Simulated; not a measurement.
# Structures of AlIn2: which is lowest?

Plane-wave DFT with scalar-relativistic PAW potentials, cutoff 420 eV, Γ-centred meshes chosen by cell and gap, Gaussian smearing with energies taken to zero width. Every cell was relaxed (cell and atoms) in a run of its own, within the symmetry of its start. Functional: PBE.

Relaxed structures (starts from databases or built by putting these elements on another compound's sites):
A. Fmmm, 3 atoms in the computed cell, a = 4.529 Å, b = 4.830 Å, c = 13.195 Å; sites (symmetry × multiplicity) Al mmm × 4, In mm2 × 8; start: built
B. P-3m1, 3 atoms in the computed cell, a = 5.122 Å, c = 3.227 Å; sites (symmetry × multiplicity) Al -3m. × 1, In 3m. × 2; start: built

Rank them by energy. Could pressure change the order?

```csv
structure,group,E − E(lowest) (meV/atom),V (Å³/atom),gap on mesh (eV)
A,Fmmm,0.0,24.06,0.00
B,P-3m1,40,24.44,0.00
```

A is lowest, 40 meV/atom under B. The lowest is also the densest of these, so pressure wouldn't bring one of the others in at first order. Other structures may lie lower than all of these, and vibrations aren't counted.

Cost: of two timed runs behind this (PBE cell relaxation; inputs of 3 atoms), the shorter needed 2.1 min of wall time and the longer 7.4 min, on one thread of Intel Xeon at 2.5 GHz (Skylake/Cascade Lake), where recorded. Some hosts were shared with other jobs. The program was a development build.
